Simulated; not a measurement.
The cell whose phonons are given is a generated cell of Mg: the first start was made by placing the elements on the sites of a structure type, and the end was not matched to a known phase here, so it may be hypothetical. Known forms of Mg include space group No. 194.

Phonons of a relaxed structure of Mg by density-functional perturbation theory (low response-accuracy setting, no LO–TO term) at Γ and zone-boundary points with q components 0 or ½ of the primitive reciprocal vectors. Computed with PBE (plane waves to 420 eV, PAW, scalar-relativistic). Γ-centred k-mesh 8×8×8, Fermi–Dirac smearing 0.05 eV. The values are rounded to 5 cm⁻¹; in metals and narrow-gap cells they move by 10 % and more with mesh and smearing.

```
Mg
1.0
    5.72547     0.00000     0.00000
    0.00000     5.72547     0.00000
    0.00000     0.00000     5.72547
Mg
8
Direct
  0.25000   0.00000   0.50000
  0.75000   0.00000   0.50000
  0.00000   0.50000   0.25000
  0.00000   0.50000   0.75000
  0.50000   0.25000   0.00000
  0.50000   0.75000   0.00000
  0.00000   0.00000   0.00000
  0.50000   0.50000   0.50000
```

Space group Pm-3n (No. 223).

| q | wavenumbers (cm⁻¹; i marks imaginary) |
|---|---|
| Γ | 0 (×3), 95 (×3), 100 (×3), 105 (×3), 120 (×3), 195 (×3), 205 (×3), 320 (×3) |
| X (½, 0, 0) | 45 (×2), 65 (×2), 105 (×2), 110 (×2), 120 (×2), 125 (×2), 135 (×2), 175 (×2), 200 (×2), 210 (×2), 240 (×2), 325 (×2) |
| M (½, ½, 0) | 55 (×2), 100, 110 (×4), 115 (×3), 135, 140 (×2), 165, 175, 185, 195, 205 (×2), 240 (×2), 245 (×2), 325 |
| R (½, ½, ½) | 110 (×10), 135 (×2), 185 (×6), 245 (×6) |

No instability shows at these points (nothing beyond 15i cm⁻¹, the threshold used here). Other wavevectors were not sampled, so this does not prove stability.

No spin polarisation in the result.
